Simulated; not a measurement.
Data:

VSe₂:
```
VSe2
1.0
    3.34442     0.00000     0.00000
   -1.67221     2.89636     0.00000
    0.00000     0.00000     7.08306
Se V
2 1
Cartesian
  0.00000   1.93090   1.57586
  1.67221   0.96545   5.50720
  0.00000   0.00000   0.00000
```
Starting moments (μB, in the order of the atoms Se Se V): -0.1 -0.1 0.7.

This is the PBE-relaxed structure.

Question: All from PBE (plane waves, PAW), unless another level is named. Estimate the electronic character.

Answer: metallic (no gap).

Question: Give the density of states at the Fermi level.

Answer: 0.49 states/eV per atom (mean over ±0.08 eV).

Question: Give the formation energy from the elements (no fitted shifts).

Answer: -0.70 eV/atom.

Space group P-3m1 (CdI2 type). The workflow started from an entry of the Crystallography Open Database (COD). Its standing as an ambient phase is unchecked. Symmetry was held in the PBE relaxation; its stability against distortions is not shown here. Magnetic state: ferromagnetic, chosen from 5 collinear starts compared on coarse meshes (ties went to the first, and starts can fall back to one state), not a proven ground state. No Hubbard U is applied. A crystal of weakly bound layers computed without a dispersion correction: the cell and the soft elastic constants depend strongly on that. The compound may be a true metal, but semilocal functionals without U, or a wrong spin order, can also close a gap. The references are the lowest solids computed at this level, not always the standard phases. Scalar-relativistic: spin–orbit coupling is off unless named, which matters more the heavier the elements.

Potentials: the later of the program's two PAW sets.
